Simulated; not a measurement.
Q: ScPt3 (Cu3Au type, space group No. 221) is relaxed with the unnamed program at the PBEsol level (PAW). What lattice parameters of the conventional cell result?

A: a = 3.951 Å.

Space group Pm-3m (Cu3Au type). The workflow started from a Materials Project entry (that database holds measured and hypothetical structures alike); the Crystallography Open Database files this formula in space group No. 221, but the cells were not matched. Its standing as an ambient phase is unchecked. Symmetry was held in the PBEsol relaxation; of distortions, only those at the zone centre were tested. The run is not spin-polarised. Spin–orbit coupling is left out wherever it is not named.

Potentials: the later of the program's two PAW sets.
